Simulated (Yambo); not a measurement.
Yambo run on MgO₂H₂ (space group P-3m1, No. 164). The wavefunctions come from this Quantum ESPRESSO step (PBEsol, PseudoDojo standard norm-conserving files, scalar-relativistic):

```
&CONTROL
  calculation = 'nscf'
  pseudo_dir = './pseudo'
  outdir = './out'
/
&SYSTEM
  ibrav = 0
  nat = 5
  ntyp = 3
  ecutwfc = 84.0
  ecutrho = 336.0
  occupations = 'fixed'
  force_symmorphic = .true.
  nbnd = 78
/
&ELECTRONS
  conv_thr = 5e-09
  diago_full_acc = .true.
  diago_thr_init = 1e-08
/
ATOMIC_SPECIES
H 1.0080 H.upf
O 15.9990 O.upf
Mg 24.3050 Mg.upf
CELL_PARAMETERS angstrom
  3.155337833168   0.000000000000   0.000000000000
 -1.577668916584   2.732602721046   0.000000000000
  0.000000000000   0.000000000000   4.593877158000
ATOMIC_POSITIONS crystal
H   0.666666667000   0.333333333000   0.563175992800
H   0.333333333667   0.666666666333   0.436824007200
O   0.666666667000   0.333333333000   0.773215001900
O   0.333333333667   0.666666666333   0.226784998100
Mg   0.000000000333   0.000000000000   0.000000000000
K_POINTS automatic
6 6 4 0 0 0
```

Yambo input:

```
rim_cut
gw0
dyson
el_el_corr
HF_and_locXC
ppa
em1d
RandQpts= 1000000
RandGvec= 1 Ry
EXXRLvcs= 84 Ry
VXCRLvcs= 336 Ry
Chimod= "HARTREE"
% BndsRnXp
 2 | 77 |
%
NGsBlkXp= 8 Ry
% LongDrXp
 1.0 | 1.0 | 1.0 |
%
PPAPntXp= 27.2114 eV
% GbndRnge
 1 | 77 |
%
GTermKind= "BG"
DysSolver= "n"
ExtendOut
% QPkrange
 1 | 1 | 12 | 13 |
 3 | 3 | 12 | 13 |
 10 | 10 | 12 | 13 |
 12 | 12 | 12 | 13 |
 19 | 19 | 12 | 13 |
 21 | 21 | 12 | 13 |
%
```

k points by index: 1 = Γ, 3 = A, 10 = M, 12 = L, 19 = K, 21 = H.

The o-*.qp file then holds:

```
#    K-point    Band    Eo [eV]    E [eV]    E-Eo [eV]    Vxc [eV]    Vnlxc [eV]    Sc|Eo [eV]    Sc|E [eV]    dSc/dw|Eo [eV]    Re(Z)    Im(Z)
#
    1    12    0.000000    -1.675764    -1.675764    -19.80094    -25.79235    3.925208    4.315646    -6.339595    0.811045    -0.001062
    1    13    4.390188    5.535643    1.145455    -11.79385    -7.225902    -3.243255    -3.422491    -4.257668    0.864702    -0.774418E-3
    3    12    -0.196609    -1.924644    -1.728035    -19.57961    -25.67492    3.963256    4.367276    -6.361685    0.810511    -0.001077
    3    13    6.124026    7.523337    1.399311    -12.24476    -7.197147    -3.418116    -3.648298    -4.475937    0.858746    -0.838633E-3
    10    12    -0.230591    -1.971479    -1.740888    -19.47356    -25.60787    3.985540    4.393421    -6.375059    0.810188    -0.001088
    10    13    8.420333    10.03468    1.614351    -12.85503    -7.344855    -3.617541    -3.895824    -4.689693    0.852984    -0.002763
    12    12    -0.682223    -2.512749    -1.830526    -18.83196    -25.06847    3.976984    4.405978    -6.376720    0.810148    -0.001105
    12    13    8.757042    10.39171    1.634664    -12.03253    -6.289213    -3.835454    -4.108651    -4.547457    0.856812    -0.001008
    19    12    -0.967469    -2.856208    -1.888739    -18.49766    -24.77722    3.947450    4.390822    -6.387062    0.809897    -0.001661
    19    13    9.594749    11.36399    1.769236    -13.45727    -7.700900    -3.667651    -3.987136    -4.913566    0.847048    -0.786099E-3
    21    12    -1.261899    -3.152442    -1.890544    -18.63309    -24.89002    3.925241    4.366384    -6.349104    0.810814    -0.001221
    21    13    9.789046    11.51127    1.722222    -12.05598    -6.112108    -3.939676    -4.221647    -4.455469    0.859300    0.001272
```
(The two width columns are left out.) Convergence of these settings isn't established.

Geometry relaxed with PBE+D3(BJ).
